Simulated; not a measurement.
# Bi-209 nuclear quadrupole resonance in BiTe

Cell: a structure deposited in the COD, ions relaxed with PBE at fixed cell.

Space group P-3m1 (No. 164); a = 4.4220, c = 24.0500 Å, γ = 120.00°.

```csv
site,Wyckoff,site symmetry,x,y,z
Bi1,2c,3m.,0.0000,0.0000,0.1248
Bi3,2d,3m.,0.3333,0.6667,0.2916
Bi5,2d,3m.,0.6667,0.3333,0.4650
Te7,2d,3m.,0.3333,0.6667,0.0537
Te9,2d,3m.,0.6667,0.3333,0.2087
Te11,2c,3m.,0.0000,0.0000,0.3636
```

One atom of each set is listed.

The numbers come from a DFT calculation (PBE, plane waves and PAW (field gradients read without the response of the frozen cores, which leaves them typically 4 to 6 % off), scalar-relativistic, 420 eV cutoff, Γ-centred 9×9×2 k-points, Fermi–Dirac smearing 0.05 eV).

Bi-209: I = 9/2, Q = -516.0 mb (year-2017 value). Static lattice, zero field.

Sites with a gradient: Bi1 (2 atoms; 6 Te at 3.07–3.26 Å); Bi3 (2 atoms; 6 Te at 3.08–3.24 Å); Bi5 (2 atoms; 3 Bi at 3.06 Å, 3 Te at 3.53 Å).

Question: The simulated spectrum has lines at 0.285, 0.570, 0.856, 1.14, 1.19, 2.39, 3.16, 3.58, 4.78, 6.32, 9.49, 12.6 MHz. Sort them into the sets that belong together, and say which site each set most likely comes from.

Answer: For I = 9/2 and η = 0 the lines are |C_Q|/24 times 1, 2, 3 and 4; η shifts the lowest up most. Bi1: 0.285, 0.570, 0.856, 1.14 MHz (|C_Q| = 6.85 MHz, η = 0.00). Bi3: 1.19, 2.39, 3.58, 4.78 MHz (|C_Q| = 28.7 MHz, η = 0.00). Bi5: 3.16, 6.32, 9.49, 12.6 MHz (|C_Q| = 75.9 MHz, η = 0.00).

The sites follow from the calculation. An axis of threefold or higher order runs through Bi1, Bi3 and Bi5, so V_zz lies along it and η is zero.

Spin–orbit coupling is left out, which by the program's warning shifts gradients at and beside heavy atoms such as Bi by some per cent, and by up to a factor of two. Newer work puts Q(²⁰⁹Bi) near −420 mb, which would lower these couplings by about a fifth. With a gap of 0.13 eV under a smearing of 0.05 eV the band edges are partly filled, so small gradients can hang on the smearing and the k-mesh.

Cost: the run behind this (12 atoms in its input) took 2.8 min of wall time on one thread of Intel Xeon 6975P-C (Granite Rapids), with a peak memory of 1.2 GiB. The command was `dft run input.yaml --threads 1 --pin off --max-ram 3072MiB --backend cpu --events-out ev --progress --plain --runs-dir out`. The host was shared, and the program was a development build.
